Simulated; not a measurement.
Here is the system:

SnO (NiAs type, P6_3/mmc), a = b = 3.4719 Å, c = 6.4334 Å, α = β = 90.00°, γ = 120.00°.

This is the PBE-relaxed structure.

**Question.** All from PBE (plane waves, PAW), unless another level is named. Give the electronic character.

**Answer.** metallic (no gap).

**Question.** What about the density of states at the Fermi level?

**Answer.** 0.11 states/eV per atom (mean over ±0.08 eV).

**Question.** What about the formation energy from the elements (no fitted shifts)?

**Answer.** -0.72 eV/atom.

The cell is a constructed one: a structure type filled with these elements; neither database checked (COD, Materials Project) lists it. It is not the phase usual at ambient conditions (space group No. 129). The PBE relaxation kept the symmetry of its start; whether a distortion lowers the energy is not shown. The references are the lowest solids computed at this level, not always the standard phases (solids in place of the gases). Spin–orbit coupling is left out wherever it is not named.

Potentials: the later of the program's two PAW sets.
